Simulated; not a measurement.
Structure relaxation, Si

The start is a generated trial cell of Si in the AFLOW prototype A_hP6_194_h (as in C). The structure is fully relaxed (lattice and positions, P = 0) with r2SCAN (plane waves to 500 eV, PAW, scalar-relativistic). First-step values are on the input's coarse k-mesh.

Input (later rounds restart from its end on a renewed k-mesh):
Input:
```yaml
crystal:
  lattice:
    - [5.7022875, 0, 0]
    - [-2.8511437, 4.9383258, 0]
    - [0, 0, 3.2439904]
  atoms:
    - { symbol: Si, position: [0.44799, 0.89598, 0.25] }
    - { symbol: Si, position: [0.55201, 0.44799, 0.75] }
    - { symbol: Si, position: [0.10402, 0.55201, 0.25] }
    - { symbol: Si, position: [0.55201, 0.10402, 0.75] }
    - { symbol: Si, position: [0.44799, 0.55201, 0.25] }
    - { symbol: Si, position: [0.89598, 0.44799, 0.75] }
basis: { ecutwfc: 500, ecutrho_ratio: 4, xc_grid: 4, fft_grid_basis: typed }
kpoints: { mp_grid: { grid: [5, 5, 7] } }
hamiltonian:
  xc: r2scan
  dispersion: none
  pseudopotentials: { kind: paw }
scf: { occupations: { method: fermi_dirac, width: 0.05 } }
relax: { f_tol: 0.01, max_steps: 100, cell: { stress_tol: 0.02 } }
output: { forces: true, stress: true }
```

| Item | Result |
|---|---|
| Initial pressure | +116 GPa (positive: the cell is compressed) |
| Largest initial force | 2.69 eV/Å, on Si1, Si2, Si3, Si4, Si5, Si6 (atoms numbered as listed) |
| Energy released | 2.61 eV/atom |
| Volume change | +75.1 %, from 15.22 to 26.66 Å³/atom |
| Shortest distances (start → end) | The closest pairs of elements (up to four, under 3.6 Å), start → end: Si–Si 1.92 → 2.32 Å |
| Band gap at the end | 0.25 eV, direct at Γ (no spin-orbit coupling) |
| Optimiser moves | 12 |

Final structure:

```cif
data_Si6
_chemical_formula_sum 'Si6'
_space_group_name_H-M_alt 'P63/mmc'
_space_group_IT_number 194
_space_group_name_Hall '-P 6c 2c'
_cell_length_a 6.88440
_cell_length_b 6.88440
_cell_length_c 3.89782
_cell_angle_alpha 90.000
_cell_angle_beta 90.000
_cell_angle_gamma 120.000
loop_
_atom_site_label
_atom_site_type_symbol
_atom_site_symmetry_multiplicity
_atom_site_Wyckoff_symbol
_atom_site_fract_x
_atom_site_fract_y
_atom_site_fract_z
_atom_site_occupancy
Si1 Si 6 h 0.10553 0.55276 0.25000 1
```

Final values are on a 6×6×9 k-mesh of the relaxed cell. No spin polarisation in the result.

The run could not lose the symmetry of its start, so the end can be a saddle point.

The relaxed structure here is a generated cell of Si: the first start was made by placing the elements on the sites of a structure type, and the end was not matched to a known phase here, so it may be hypothetical. Known forms of Si include space group No. 227.
